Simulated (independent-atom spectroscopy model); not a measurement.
X-ray reflectivity of TiN / SiO₂

Calculated: specular X-ray reflectivity by Parratt recursion with Névot-Croce roughness and Henke factors; no beam divergence or background; θ is the grazing angle of incidence, not 2θ. Photon energy 17479.3 eV; layers from the top.

| layer | density (g/cm³) | thickness (nm) | roughness of its top (nm) |
| --- | --- | --- | --- |
| TiN | 5.11 | 14.3 | 0.24 |
| SiO₂ | 2.2 | substrate | 0.26 |

(θ (°), log₁₀ R): (0.080, -0.01), (0.110, -0.03), (0.140, -0.15), (0.170, -0.62), (0.200, -2.11), (0.230, -1.67), (0.260, -1.66), (0.290, -2.18), (0.320, -3.19), (0.350, -2.58), (0.380, -2.44), (0.410, -2.74), (0.440, -3.56), (0.470, -3.45), (0.500, -3.05), (0.530, -3.11), (0.560, -3.59), (0.590, -4.33), (0.620, -3.69), (0.650, -3.50), (0.680, -3.70), (0.710, -4.36), (0.740, -4.49), (0.770, -3.97), (0.800, -3.92), (0.830, -4.25), (0.860, -5.03), (0.890, -4.61), (0.920, -4.26), (0.950, -4.33), (0.980, -4.79), (1.010, -5.39), (1.040, -4.76), (1.070, -4.56), (1.100, -4.73), (1.130, -5.34), (1.160, -5.49), (1.190, -4.96), (1.220, -4.87), (1.250, -5.15), (1.280, -5.86), (1.310, -5.56), (1.340, -5.18), (1.370, -5.20), (1.400, -5.60), (1.430, -6.23), (1.460, -5.67), (1.490, -5.42), (1.520, -5.54), (1.550, -6.06)

The reflectivity stays below one half from 0.17° on. Away from its ends the grid shows 10 minima deeper than 0.02 in log₁₀ R, and log₁₀ R is -6.1 at 1.55°.
